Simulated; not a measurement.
VC (rock salt, Fm-3m) at seven volumes, plane-wave PAW PBEsol, scaled uniformly. One row is withheld.

```csv
V (Å³/atom),P (GPa)
7.936,37.61
8.198,?
8.459,10.65
8.721,0.00
8.983,-9.13
9.244,-16.96
9.506,-23.66
```

### Question
Fit the shown pressures and predict the withheld one.

### Answer
P = (3/2)B₀(x^(7/2) − x^(5/2))[1 + (3/4)(B′ − 4)(x − 1)] with x = (V₀/V)^(2/3). Least squares on the six rows gives V₀ = 8.721 Å³/atom, B₀ = 328 GPa, B′ = 4.13. At V = 8.198, x = 1.0421 and P = 23.05 GPa. The run itself gave 23.09 GPa.

The PBEsol relaxation kept the symmetry of its start; of distortions, only those at the zone centre were tested. The workflow began spin-polarised and lost its moments.

Potentials: the later of the program's two PAW sets.
